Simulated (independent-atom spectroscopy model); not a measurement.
Simulated: specular X-ray reflectivity by Parratt recursion with Névot-Croce roughness and Henke factors; no beam divergence or background; θ is the grazing angle of incidence, not 2θ. Photon energy 8047.8 eV (λ = 1.5406 Å).

Task: A film of C lies on SrTiO₃ (density 5.12 g/cm³, roughness 0.49 nm). What thickness, density and surface roughness give this curve?

```csv
θ (°),log₁₀ R
0.1,0.00
0.15,-0.01
0.2,-0.01
0.25,-0.03
0.3,-0.13
0.35,-1.25
0.4,-2.08
0.45,-2.50
0.5,-2.49
0.55,-2.44
0.6,-2.44
0.65,-2.49
0.7,-2.58
0.75,-2.70
0.8,-2.85
0.85,-3.05
0.9,-3.29
0.95,-3.60
1,-4.03
1.05,-4.71
1.1,-5.82
1.15,-4.79
1.2,-4.36
1.25,-4.15
1.3,-4.04
1.35,-4.01
1.4,-4.02
1.45,-4.08
1.5,-4.18
1.55,-4.33
1.6,-4.52
1.65,-4.78
1.7,-5.14
1.75,-5.65
1.8,-6.07
1.85,-5.71
1.9,-5.36
1.95,-5.15
2,-5.03
2.05,-4.98
2.1,-4.97
2.15,-5.01
2.2,-5.08
2.25,-5.19
2.3,-5.34
2.35,-5.52
2.4,-5.72
2.45,-5.91
2.5,-6.02
2.55,-5.99
```

Result: The curve was made with thickness 6.2 nm, density 1.94 g/cm³ and roughness 0.12 nm. In a fit the fringe spacing fixes the thickness, the fringe contrast the density (the film is lighter than the substrate, whose critical angle can dominate), and the decay at high angle the roughness. Three successive clear minima on this grid, from 1.1° to 2.5°, give λ/(2Δsin θ) ≈ 6.3 nm without a refraction correction.
